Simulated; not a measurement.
**PaSb, relaxed from a antiNiAs start to space group Cmcm (read at 0.02 Å)**

Method: PBE+U (U_eff = 3 eV on Pa 5f), scalar-relativistic; collinear spin; PAW, 420 eV, Γ-centred 6×6×2 mesh, 0.05 eV Gaussian smearing; PAW files: the program's generated set soft_2.

```xyz
4
Lattice="4.2724 -0.0434 0.0000 -2.1738 3.7652 0.0000 0.0000 0.0000 7.7973" Properties=species:S:1:pos:R:3 pbc="T T T"
Pa   -0.0465    2.4832    1.9493
Pa    2.1451    1.2385    5.8479
Sb    0.0000   -0.0001    0.0000
Sb    0.0000    0.0001    3.8986
```

This is a trial structure: such lanthanide and actinide compounds mostly take the rock-salt structure.

Starting moments: Pa 1.1 μB on each such atom, all parallel.

The open shells were started in several ways at this geometry.

(1) Which starts reach the lowest state found, and how high do the others end?
- carried from the relaxation
- from atoms, symmetry kept, no search for lower states
- from atoms, default search

Answer:

(1) 
```tsv
start	above the lowest (meV/atom)	gap on the mesh (eV)	P (GPa)	largest spin moment (μB)	natural occupations	electrons by representation
carried from the relaxation	2.0	metal	0.2	1.14	Pa1 up: 0.03 0.04 0.04 0.05 0.06 0.08 0.98; Pa1 down: 0.01 0.02 0.02 0.02 0.03 0.04 0.04; Pa2 up: 0.03 0.04 0.04 0.05 0.06 0.08 0.98; Pa2 down: 0.01 0.02 0.02 0.02 0.03 0.04 0.04	1.1 in A
from atoms, symmetry kept, no search for lower states	0.0	metal	0.0	1.12	Pa1 up: 0.03 0.04 0.04 0.05 0.06 0.08 0.98; Pa1 down: 0.02 0.02 0.02 0.02 0.03 0.04 0.04; Pa2 up: 0.03 0.04 0.04 0.05 0.06 0.08 0.98; Pa2 down: 0.02 0.02 0.02 0.02 0.03 0.04 0.04	1.1 in B
from atoms, default search	0.0	metal	0.0	1.12	Pa1 up: 0.03 0.04 0.04 0.05 0.06 0.08 0.98; Pa1 down: 0.02 0.02 0.02 0.02 0.03 0.04 0.04; Pa2 up: 0.03 0.04 0.04 0.05 0.06 0.08 0.98; Pa2 down: 0.02 0.02 0.02 0.02 0.03 0.04 0.04	1.1 in B
```

3 of 3 starts end within 2 meV/atom of the lowest state.

Representations are the program's labels for the first open shell's part-filled spin channel, by the site's point group or the nearest higher one; shares under 0.25 are left out.

Of the lowest state: With a Hubbard U or exact exchange the result depends on the state in which the open shell ends, and a lower one can't be excluded. For elements this heavy, spin–orbit coupling would shift levels and gaps; it isn't included here. Site moments are of spin, integrated over atomic spheres. Outside insulating oxides and halides a U of this size tends to overlocalise the f electrons and swell the cell by several per cent or more; the magnetism that it makes in a metal isn't a prediction either. The k-mesh is coarse, so small energy differences aren't converged.

Timing: 3 of the runs behind this (PBE+U single point; inputs of 4 atoms) needed 16 to 29 s of wall time each, on 2 threads of Intel Xeon Platinum 8488C (Sapphire Rapids). Launch command: `dft run input.yaml --threads 2 --pin off --max-ram 3072MiB --backend cpu --events-out ev --progress --plain --runs-dir out`. The hosts were shared, so the times are rough. The program was a development build.
